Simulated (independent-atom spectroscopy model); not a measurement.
## Rb₂IrF₆: microprobe k-ratios

Material: Rb₂IrF₆, density 5.352 g/cm³ (from a cell in the Crystallography Open Database). Simulated microprobe data: single-scattering Monte Carlo (8000 tracks, Dirac elastic cross sections, Joy-Luo stopping), k-ratios against notional pure-element standards, absorption on the way out, no fluorescence or Coster-Kronig feeding. H to Be give no line. Absorption of lines under 1 keV comes from tables that are poor there, so their k-ratios are uncertain by tens of per cent; lines near an edge of the matrix are ill-defined too.

Beam 10 keV at normal incidence, take-off angle 40°.

| line | mass share (%) | k-ratio | k / mass fraction | escaping fraction | mean depth (nm) |
| --- | --- | --- | --- | --- | --- |
| Rb Lα | 35.8 | 0.333 | 0.93 | 0.84 | 170 |
| Ir Mα | 40.3 | 0.298 | 0.74 | 0.78 | 160 |
| F Kα | 23.9 | 0.172 | 0.72 | 0.49 | 180 |

Run: 0.31 s of CPU time on 1 thread of Intel(R) Xeon(R) Processor @ 2.60GHz (shared host), peak memory 0.87 GiB. The time includes the standards where they had not yet been cached.
